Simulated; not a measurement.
According to plane-wave PAW PBEsol, Ga in the orthorhombic phase (Cmcm; Ga on 8g) relaxes to a = 7.654 Å, b = 4.569 Å, c = 4.544 Å.

Electronic character: metallic (no gap).

The first step of the workflow began from a Materials Project structure, measured or hypothetical; the Crystallography Open Database files this formula in space group No. 63, but the cells were not matched. It is not the phase usual at ambient conditions (space group No. 64). The PBEsol relaxation kept the symmetry of its start; whether a distortion lowers the energy is not shown. Axis ratios of metals converge slowly with the k-mesh, so a and c are less sure than the volume. Scalar-relativistic: spin–orbit coupling is off unless named, which matters more the heavier the elements.

Potentials: the later of the program's two PAW sets.
